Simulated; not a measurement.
**Calculated with an electronic-structure code: Ce₂CoGeS₄, settings compared**

Input:

```yaml
crystal:
  lattice:
    - [0.0, 5.795013, 0.0]
    - [5.795013, 0.0, 0.0]
    - [2.897507, 2.897507, -5.793832]
  atoms:
    - { symbol: Ge, position: [0.5, 0.5, 0.0] }
    - { symbol: Co, position: [0.0, 0.0, 0.0] }
    - { symbol: S, position: [0.3753, 0.3753, 0.7336] }
    - { symbol: S, position: [0.6247, 0.1089, 0.2664] }
    - { symbol: S, position: [0.8911, 0.8911, 0.7336] }
    - { symbol: S, position: [0.1089, 0.6247, 0.2664] }
    - { symbol: Ce, position: [0.75, 0.25, 0.5] }
    - { symbol: Ce, position: [0.25, 0.75, 0.5] }
  symmetry: { tolerance: 0.0003 }
kpoints:
  mp_grid: { grid: [4, 4, 4], shift: [0, 0, 0] }
magnetization:
  spin_polarized: false
scf:
  occupations: { method: fermi_dirac }
hamiltonian:
  pseudopotentials: { kind: paw }
  xc: lda
basis:
  ecutwfc: 420
output:
  forces: true
  stress: true
  eigenvalues: true
```

Launch command:

```bash
dft run input.yaml --threads 1 --pin off --max-ram 2560MiB --backend cpu --events-out ev --progress --plain --runs-dir out
```

Origin of the cell: a known structure type with other elements, at an estimated volume, so it need not be a known compound.

The smearing width isn't typed, so it takes its default of 0.1 eV.

Output of this run (shortened):

```
SCF iter   1: F=—  HF=-25555.561949 eV  Δρ=7.90e-2  dr2=1.44e1
SCF iter   2: F=—  HF=-25555.369160 eV  Δρ=1.72e-2  dr2=7.05e-1
SCF iter   3: F=—  HF=-25555.435681 eV  Δρ=4.27e-2  dr2=3.54e0  recentre
SCF iter   4: F=—  HF=-25555.352253 eV  Δρ=3.25e-3  dr2=1.02e-2
SCF iter   5: F=—  HF=-25555.355781 eV  Δρ=3.98e-3  dr2=3.23e-2
SCF iter   6: F=—  HF=-25555.355235 eV  Δρ=1.58e-3  dr2=5.17e-3
SCF iter   7: F=—  HF=-25555.355112 eV  Δρ=3.42e-4  dr2=2.43e-4
SCF iter   8: F=—  HF=-25555.355112 eV  Δρ=3.28e-4  dr2=2.19e-4
SCF iter   9: F=—  HF=-25555.355113 eV  Δρ=1.89e-4  dr2=7.85e-5
SCF iter  10: F=—  HF=-25555.355140 eV  Δρ=5.81e-5  dr2=7.31e-6
SCF iter  11: F=-25555.355140 eV  HF=-25555.355140 eV  Δρ=2.85e-6  dr2=1.49e-8
SCF 1 converged in 11 iterations: F = -25555.355140 eV  dr2 = 1.49e-8
SCF converged after 11 iterations
Free energy (F): -25555.355140 eV
Harris-Foulkes:  -25555.355140 eV  (|F-HF|=1.08e-8)
Internal energy: -25554.964727 eV  (E = F + TS)
E sigma→0 (E₀):  -25555.159933 eV
Entropy (-TS):   -0.390413 eV (-48.802 meV/atom)
Fermi energy:    8.687658 eV
--- Per-component energies (eV) ---
  E_band       = -667.544818
  E_kinetic    = 1755.126299
  E_local      = -8661.430484  (includes V_loc(G=0)·N_el)
  E_nonlocal   = 927.525733
  E_hartree    = 3596.884492
  E_xc         = -1065.143890
  E_vxc        = -1120.129265  (∫ρ·V_xc dr)
  E_paw        = -16272.474070  (= ΣΔE_a)
  E_vpaw       = -762.396534  (= ΣTr[D̂ρ^β])
  E_aug_tail   = 0.000327  (compensation charges beyond the density's cutoff)
  E_ewald      = -5839.263202
  E_core_change = 3.810067  (= ΣΔE_core)
  E_smearing   = -0.390413  (= −TS)
  Σ components = -25555.355140   (vs F -25555.355140, Δ=0.00e0)
--- Forces (eV/Å), atoms counted from 1 ---
  atom   1  Ge    -0.000000     0.000000     0.000000
  atom   2  Co     0.000000    -0.000000     0.000000
  atom   3  S     -0.825039    -0.825039    -3.292222
  atom   4  S     -0.825039     0.825039     3.292222
  atom   5  S      0.825039     0.825039    -3.292222
  atom   6  S      0.825039    -0.825039     3.292222
  atom   7  Ce     0.000000     0.000000     0.000000
  atom   8  Ce    -0.000000     0.000000    -0.000000
  max |Σ_I F_I| component: 1.67e-16 eV/Å
--- Stress (GPa, compression-positive) ---
        6.912891      -0.000000       0.000000
       -0.000000       6.912891       0.000000
        0.000000       0.000000       3.060726
  P = ⅓ Tr σ = 5.6288 GPa (56.288 kbar)
```

The same input was run again with these changes:

1. `scf.algorithm` default → direct_min
2. `scf.occupations.method` fermi_dirac → cold; `scf.occupations.width` default → 0.025
3. `scf.lower_state_search` default → light; `basis.ecutwfc` 420 → "33.1 Ry"; `basis.ecutrho_ratio` default → 4
4. `scf.algorithm` default → direct_min; `magnetization` { spin_polarized: false } → { spin_polarized: true } (starts: random); `scf.eigensolver.kind` default → davidson; `basis.precision` default → f64; typed moments: Ge1 1, Co2 -2, S3 -4, S4 2, S5 2, S6 2, Ce7 -1, Ce8 2

```json
{"run": "base", "end": "converged", "SCF iterations": "11", "P (GPa)": "5.63", "max force component (eV/Å)": "3.292", "moment (μB)": "–", "ΔE(σ→0) (meV/atom)": "0"}
{"run": "1", "end": "converged", "SCF iterations": "7", "P (GPa)": "5.63", "max force component (eV/Å)": "3.292", "moment (μB)": "–", "ΔE(σ→0) (meV/atom)": "0.00"}
{"run": "2", "end": "converged", "SCF iterations": "18", "P (GPa)": "5.19", "max force component (eV/Å)": "3.259", "moment (μB)": "–", "ΔE(σ→0) (meV/atom)": "-1.01"}
{"run": "3", "end": "converged", "SCF iterations": "11", "P (GPa)": "5.63", "max force component (eV/Å)": "3.292", "moment (μB)": "–", "ΔE(σ→0) (meV/atom)": "-0.44"}
{"run": "4", "end": "cut by time", "SCF iterations": "8", "P (GPa)": "–", "max force component (eV/Å)": "–", "moment (μB)": "–", "ΔE(σ→0) (meV/atom)": "–"}
```

Energies are compared only where functional, datasets, charge and starting cell are the same.

Caveats of the base run: f shells without a U or exact exchange are poorly placed; no spin polarisation, so a magnetic state may lie lower; no spin-orbit coupling, though heavy elements are present; the k mesh is coarse if the cell is a metal.

The base run ran for 16 s on 1 thread of Arm Neoverse V1, with other jobs on the host, peak memory 0.46 GiB, from the program's own first density.
